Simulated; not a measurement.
Crystals of one structure type (rock salt) and one family of elements, relaxed and computed with PBEsol in a plane-wave PAW code.

```json
[
 {"crystal": "BaTe", "gap (eV)": "1.46", "ε∞": "6.25"},
 {"crystal": "BaO", "gap (eV)": "1.84", "ε∞": "4.28"},
 {"crystal": "CaSe", "gap (eV)": "1.88", "ε∞": "5.84"},
 {"crystal": "BaS", "gap (eV)": "2.04", "ε∞": "4.99"},
 {"crystal": "CaS", "gap (eV)": "2.16", "ε∞": "?"},
 {"crystal": "SrO", "gap (eV)": "3.20", "ε∞": "3.87"},
 {"crystal": "CaO", "gap (eV)": "3.54", "ε∞": "3.86"}
]
```

**Question.** Fit a straight line to ln ε∞ against ln E_g and predict the withheld value.

**Answer.** Least squares on the 6 shown rows: ln ε∞ = -0.51 × ln E_g + (1.965), with a scatter of 10 %. For CaS this gives 4.82. The run itself gave 5.21, within the scatter.

All cells were relaxed under the symmetry of their starts (and spin orders); stability against distortions was not tested throughout. Scalar-relativistic: spin–orbit coupling is off unless named, which matters more the heavier the elements.

Potentials: the later of the program's two PAW sets.
